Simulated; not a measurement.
Ge$_{2}$Mo in space group Fddd (No. 70; Ge on 16f, Mo on 8a) at seven volumes, PBEsol in a plane-wave PAW code, shape and atoms relaxed at each. One row is withheld.

| V (Å³/atom) | P (GPa) |
|---|---|
| 13.559 | 20.17 |
| 14.006 | ? |
| 14.453 | 5.45 |
| 14.900 | 0.01 |
| 15.347 | -3.84 |
| 15.794 | -6.75 |
| 16.241 | -9.15 |

Problem. Fit the shown pressures and predict the withheld one.

Solution. Third-order Birch–Murnaghan: P = (3/2)B₀(x^(7/2) − x^(5/2))[1 + (3/4)(B′ − 4)(x − 1)] with x = (V₀/V)^(2/3). Least squares on the six rows gives V₀ = 14.917 Å³/atom, B₀ = 148.9 GPa, B′ = 7.52. At V = 14.006, x = 1.0429 and P = 11.85 GPa. The run itself gave 12.14 GPa.

The cell is a constructed one: a structure type filled with these elements; neither database checked (COD, Materials Project) lists it. COD files the formula under space group No. 62. Its standing as an ambient phase is unchecked. The cell was relaxed with PBEsol under the symmetry of its start; its stability against distortions is not shown here. The run is not spin-polarised.

Potentials: the earlier of the program's two PAW sets. The files were generated under PBE; for other functionals the program regenerates the frozen cores, and for LDA and PBEsol the local potential too.
